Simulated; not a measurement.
Si₃N₄:
```
CELL_PARAMETERS angstrom
      0.00000     3.86507     3.86507
      3.86507     0.00000     3.86507
      3.86507     3.86507     0.00000
ATOMIC_POSITIONS crystal
  Si 0.62500 0.62500 0.62500
  Si 0.12500 0.62500 0.62500
  Si 0.62500 0.12500 0.62500
  Si 0.62500 0.62500 0.12500
  Si 0.25000 0.25000 0.25000
  Si 0.00000 0.00000 0.00000
  N  0.86757 0.86757 0.86757
  N  0.39729 0.86757 0.86757
  N  0.86757 0.39729 0.86757
  N  0.86757 0.86757 0.39729
  N  0.38243 0.38243 0.38243
  N  0.85271 0.38243 0.38243
  N  0.38243 0.85271 0.38243
  N  0.38243 0.38243 0.85271
```

Relaxed with DFT-r²SCAN with PAW potentials. Indices refer to the conventional cell of Fd-3m, a = 7.730 Å, b = 7.730 Å, c = 7.730 Å, α = 90.00°, β = 90.00°, γ = 90.00°.

### Question
Simulate the powder diffraction pattern (Mo Kα, λ = 0.71073 Å; lines above 1 %) up to 2θ = 45°.

### Answer
Simulated powder pattern, Mo Kα, λ = 0.71073 Å (kinematic, ideal powder, no thermal factors, no anomalous dispersion; the 30 strongest lines at most, above 1 %, up to 2θ = 45°):

```json
[
 {"2θ (°)": "9.13", "d (Å)": "4.463", "I/Imax (%)": "13", "hkl": "(111)"},
 {"2θ (°)": "14.94", "d (Å)": "2.733", "I/Imax (%)": "29", "hkl": "(220)"},
 {"2θ (°)": "17.54", "d (Å)": "2.331", "I/Imax (%)": "100", "hkl": "(311)"},
 {"2θ (°)": "21.19", "d (Å)": "1.933", "I/Imax (%)": "37", "hkl": "(400)"},
 {"2θ (°)": "26.03", "d (Å)": "1.578", "I/Imax (%)": "11", "hkl": "(422)"},
 {"2θ (°)": "27.64", "d (Å)": "1.488", "I/Imax (%)": "43", "hkl": "(511)+(333)"},
 {"2θ (°)": "30.15", "d (Å)": "1.367", "I/Imax (%)": "70", "hkl": "(440)"},
 {"2θ (°)": "31.56", "d (Å)": "1.307", "I/Imax (%)": "1.9", "hkl": "(531)"},
 {"2θ (°)": "33.81", "d (Å)": "1.222", "I/Imax (%)": "4.8", "hkl": "(620)"},
 {"2θ (°)": "35.09", "d (Å)": "1.179", "I/Imax (%)": "13", "hkl": "(533)"},
 {"2θ (°)": "35.51", "d (Å)": "1.165", "I/Imax (%)": "2.6", "hkl": "(622)"},
 {"2θ (°)": "37.14", "d (Å)": "1.116", "I/Imax (%)": "6.1", "hkl": "(444)"},
 {"2θ (°)": "38.33", "d (Å)": "1.082", "I/Imax (%)": "1.3", "hkl": "(551)+(711)"},
 {"2θ (°)": "40.24", "d (Å)": "1.033", "I/Imax (%)": "6.1", "hkl": "(642)"},
 {"2θ (°)": "41.36", "d (Å)": "1.006", "I/Imax (%)": "20", "hkl": "(731)+(553)"},
 {"2θ (°)": "43.16", "d (Å)": "0.966", "I/Imax (%)": "9.5", "hkl": "(800)"}
]
```

The cell was relaxed with r²SCAN under the symmetry of its start; phonons on a q-mesh show no instability.

Potentials: the later of the program's two PAW sets.
